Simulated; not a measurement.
Data:

LiF:
```cif
data_FLi
_chemical_formula_sum 'Li1 F1'
_space_group_name_H-M_alt 'P 1'
_space_group_IT_number 1
_cell_length_a 3.04773
_cell_length_b 3.04773
_cell_length_c 3.04773
_cell_angle_alpha 60.000
_cell_angle_beta 60.000
_cell_angle_gamma 60.000
loop_
_space_group_symop_operation_xyz
  'x, y, z'
loop_
_atom_site_label
_atom_site_type_symbol
_atom_site_fract_x
_atom_site_fract_y
_atom_site_fract_z
_atom_site_occupancy
Li1 Li 0.00000 0.00000 0.00000 1
F1 F 0.25000 0.25000 0.25000 1
```

This is the PBEsol-relaxed structure.

Problem. All from PBEsol (plane waves, PAW), unless another level is named. Predict the vibrational entropy at 300 K.

Solution. 18.4 J/(K·mol of atoms).

Problem. Give the Hill bulk and shear moduli.

Solution. 54.3 and 19.9 GPa.

Space group F-43m (zinc blende). The start of the workflow was typed in or built on a structure type; neither database checked (COD, Materials Project) lists it. It is not the phase usual at ambient conditions (space group No. 225). Symmetry was held in the PBEsol relaxation; phonons on a q-mesh show no instability.

Potentials: the earlier of the program's two PAW sets. The files were generated under PBE; for other functionals the program regenerates the frozen cores, and for LDA and PBEsol the local potential too.
